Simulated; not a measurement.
A starting guess for RuPtN₂:

```
CELL_PARAMETERS angstrom
      1.41359     0.81614     5.94490
     -1.41359     0.81614     5.94490
      0.00000    -1.63228     5.94490
ATOMIC_POSITIONS crystal
  Ru 0.50000 0.50000 0.50000
  Pt 0.00000 0.00000 0.00000
  N  0.88776 0.88776 0.88776
  N  0.11224 0.11224 0.11224
```

Spin-polarised; directions of the starting spins, atom by atom: ↑ 0 0 0.

What pressure and largest force component does PBE in a plane-wave PAW code find here?

52.2 GPa and 5.21 eV/Å.

Cell and atoms are relaxed under the start's symmetry. What changes?

The volume grows by 9.6 % and the energy changes by -389 meV/atom; space group R-3m. Structure at the end of this first relaxation, on a coarse k-mesh:
```
CELL_PARAMETERS angstrom
      1.42493     0.82269     6.41198
     -1.42493     0.82269     6.41198
      0.00000    -1.64537     6.41198
ATOMIC_POSITIONS crystal
  Ru 0.50000 0.50000 0.50000
  Pt 0.00000 0.00000 0.00000
  N  0.89777 0.89777 0.89777
  N  0.10223 0.10223 0.10223
```

The start of the workflow was typed in or built on a structure type; neither database checked (COD, Materials Project) lists it. Its standing as an ambient phase is unchecked. The cell was relaxed with PBE under the symmetry of its start; whether a distortion lowers the energy is not shown. The workflow began spin-polarised and lost its moments. Its formation energy is positive at this level, so the cell may be metastable or incomplete. Spin–orbit coupling is left out wherever it is not named.

Potentials: the later of the program's two PAW sets.
